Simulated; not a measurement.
Unnamed-code input:

Unnamed-code input:
```yaml
crystal:
  lattice:
    - [1.7882265182, -2.0459923568, 0.0]
    - [1.7882265182, 2.0459923568, 0.0]
    - [0.0, 0.0, 3.7622490641]
  atoms:
    - { symbol: Ti, position: [0.5, 0.5, 0.0] }
    - { symbol: Si, position: [0.0, 0.0, 0.5] }
kpoints:
  mp_grid: { grid: [15, 15, 11] }
  band_path:
    path:
      - [[0.0, 0.0, 0.0], [-0.5, 0.5, 0.0], [-0.4409752365, 0.5590247635, 0.0]]  # Γ-Y-C_0
      - [[0.4409752365, 0.4409752365, 0.0], [0.0, 0.0, 0.0], [0.0, 0.0, 0.5], [0.4409752365, 0.4409752365, 0.5]]  # Σ_0-Γ-Z-A_0
      - [[-0.4409752365, 0.5590247635, 0.5], [-0.5, 0.5, 0.5], [-0.5, 0.5, 0.0]]  # E_0-T-Y
      - [[0.0, 0.0, 0.0], [0.0, 0.5, 0.0], [0.0, 0.5, 0.5], [0.0, 0.0, 0.5], [-0.5, 0.5, 0.5]]  # Γ-S-R-Z-T
    npoints: 10
basis: { xc_grid: 2 }
hamiltonian:
  xc: lda
  pseudopotentials: { kind: paw }
scf:
  n_extra_bands: 8
  convergence: { dr2_threshold: 0.0000000001 }
  occupations: { method: gaussian, width: 0.05 }
checkpoint: { write: metal.run }
output:
  forces: true
  stress: true
  eigenvalues: true
  cutoff_correction: 700 eV
  dos:
    e_range: [-15.0, 12.0]
    de: 0.05
    nscf_kmesh: { grid: [23, 23, 17] }
    projected: { site_lists: { cell: [Si, Ti] } }
```

Output (shortened):

```
Pseudopotentials: kind: paw
Pseudopotential: Ti, paw, valence charge 12
Pseudopotential: Si, paw, valence charge 4
Functional definition: SPW92
Crystal: 2 atoms, lattice volume = 27.530 Å³
Basis set: ecut = 420 eV, 551 PW (Γ), exchange–correlation on 40×40×54 points (8 copies of the dense FFT grid, shifted against one another)
Bands: 16, of which v1, the nominal top of the filled ones, is band 8 counted from 1 (7 counted from 0)
Symmetry: 8 space group operations
Space group: Cmmm (ITA 65), of the structure as read, at distance tolerance 3.0e-5 Å
k-points: 384 of 2475
PAW frozen core: Ti, regenerated for the run's functional, and the local potential with it
PAW frozen core: Si, regenerated for the run's functional, and the local potential with it
Initial wavefunctions: pseudopotential atomic-orbital guess
Eigensolver: davidson
Functional: x = slater, c = lda
SCF iter   1: F=—  HF=-3060.215097 eV  |F-HF|=—  |Δ(HF+E_count)|=         —  Δρ=6.51e-3  dr2=6.83e-3  ethr=1.77e-3  ⟨swp⟩=5.0  Hψ=31063  notcnv=0  defer=36
all-band conjugate gradients solve this SCF's bands
preconditioner: auto → none
SCF iter   2: F=—  HF=-3060.213399 eV  |F-HF|=—  |Δ(HF+E_count)|=   1.70e-3  Δρ=3.62e-3  dr2=2.60e-3  ethr=4.27e-5  ⟨swp⟩=2.0  Hψ=11067  notcnv=0  defer=372
SCF iter   3: F=—  HF=-3060.212766 eV  |F-HF|=—  |Δ(HF+E_count)|=   6.33e-4  Δρ=5.41e-4  dr2=1.33e-4  ethr=1.63e-5  ⟨swp⟩=1.6  Hψ=6200  notcnv=0  defer=372
SCF iter   4: F=—  HF=-3060.212745 eV  |F-HF|=—  |Δ(HF+E_count)|=   2.15e-5  Δρ=1.49e-4  dr2=1.11e-5  ethr=8.32e-7  ⟨swp⟩=2.3  Hψ=6919  notcnv=0  defer=372
SCF iter   5: F=—  HF=-3060.212742 eV  |F-HF|=—  |Δ(HF+E_count)|=   2.85e-6  Δρ=2.95e-5  dr2=1.35e-7  ethr=6.96e-8  ⟨swp⟩=2.1  Hψ=6412  notcnv=0  defer=372
SCF iter   6: F=—  HF=-3060.212741 eV  |F-HF|=—  |Δ(HF+E_count)|=   6.23e-7  Δρ=7.05e-6  dr2=1.05e-8  ethr=8.41e-10  ⟨swp⟩=2.0  Hψ=8339  notcnv=0  defer=372
SCF iter   7: F=—  HF=-3060.212741 eV  |F-HF|=—  |Δ(HF+E_count)|=   2.94e-9  Δρ=1.39e-6  dr2=5.87e-10  ethr=6.55e-11  ⟨swp⟩=3.0  Hψ=8397  notcnv=0  defer=372
SCF iter   8: F=-3060.212741 eV  HF=-3060.212741 eV  |F-HF|=3.64e-12  |Δ(HF+E_count)|=  1.36e-10  Δρ=1.54e-7  dr2=5.79e-12  ethr=1.00e-12  ⟨swp⟩=7.1  Hψ=22616  notcnv=0
SCF 1 converged in 8 iterations: F = -3060.212741 eV  dr2 = 5.79e-12
NSCF: frozen V_eff on 114 k-points
NSCF: frozen V_eff on 1296 k-points
SCF converged after 8 iterations
Free energy (F): -3060.212741 eV
Harris-Foulkes:  -3060.212741 eV  (|F-HF|=3.64e-12)
Internal energy: -3060.211525 eV  (E = F + TS)
E sigma→0 (E₀):  -3060.212133 eV
Entropy (-TS):   -0.001216 eV (-0.608 meV/atom)
Estimated correction to a cutoff of 700 eV: -0.001828 eV
Fermi energy:    14.082835 eV
--- Per-component energies (eV) ---
  E_band       = -114.561874
  E_kinetic    = 319.729978
  E_local      = -934.770197  (includes V_loc(G=0)·N_el)
  E_nonlocal   = 39.215023
  E_hartree    = 405.020668
  E_xc         = -154.641087
  E_vxc        = -172.934050  (∫ρ·V_xc dr)
  E_paw        = -1485.928051  (= ΣΔE_a)
  E_vpaw       = -175.843984  (= ΣTr[D̂ρ^β])
  E_aug_tail   = 0.000106  (compensation charges beyond the density's cutoff)
  E_ewald      = -1249.248246
  E_core_change = 0.410281  (= ΣΔE_core)
  E_smearing   = -0.001216  (= −TS)
  E_closure    = 0.000000  (closes the sum)
  Σ components = -3060.212741   (vs F -3060.212741, Δ=0.00e0)
  [band-id]    e_kinetic+e_local+e_nonlocal+2·e_hartree+e_vxc+e_vpaw+e_augmentation_tail = -114.561790   (vs E_band -114.561874, Δ=8.44e-5)
--- Forces (eV/Å), atoms counted from 1 ---
  atom   1  Ti     0.00000000     0.00000000     0.00000000
  atom   2  Si     0.00000000     0.00000000     0.00000000
  max |Σ_I F_I| component: 0.0 eV/Å
--- Stress (GPa, compression-positive) ---
       -0.014527       0.000000       0.000000
        0.000000       0.005909       0.000000
        0.000000       0.000000       0.009279
  P = ⅓ Tr σ = 0.0002 GPa (0.002 kbar)
  The stress holds the Pulay correction. Without it, at fixed plane waves, as pw.x and ABINIT print it: P = -0.0583 GPa
  The stress includes an estimate of the error left by incomplete SCF convergence (largest component -0.0001 GPa).
--- Band table (eV; the first three rows and the last of 384) ---
  k-point 0: bands = ["-41.9274", "-18.6686", "-18.1671", "-18.0508", "2.0070", "11.4672", "12.3135", "12.7817", "15.8827", "16.5064", "17.2622", "19.7043", "20.4004", "20.7630", "22.6457", "27.2763"]
  k-point 1: bands = ["-41.9272", "-18.6730", "-18.1669", "-18.0507", "2.0896", "10.8360", "12.8042", "12.8094", "15.7667", "16.4359", "17.2678", "19.9356", "20.5524", "21.0093", "22.5009", "27.1879"]
  k-point 2: bands = ["-41.9266", "-18.6848", "-18.1665", "-18.0503", "2.3273", "9.8536", "12.8661", "13.4319", "15.4984", "16.2641", "17.2826", "20.5415", "20.9625", "21.6573", "22.1357", "26.9995"]
  k-point 383: bands = ["-41.7380", "-18.7451", "-18.6575", "-18.5226", "8.7683", "9.9673", "10.4983", "11.6968", "15.8747", "16.7386", "17.0191", "18.2864", "18.6694", "18.9668", "20.2777", "21.5374"]
  band table: 16 of 16 bands, residual norms ≤ 1.0e-3 eV
```

Cost: about 40 core-seconds (a rough figure) on shared cores.

The workflow started from a Materials Project entry (that database holds measured and hypothetical structures alike); the Crystallography Open Database copy checked does not list it. COD files the formula under space group No. 25, so this cell is another polymorph or a model. Its standing as an ambient phase is unchecked. The LDA relaxation kept the symmetry of its start; of distortions, only those at the zone centre were tested. The run is not spin-polarised.

Potentials: the later of the program's two PAW sets.

The unnamed code is a plane-wave DFT program.
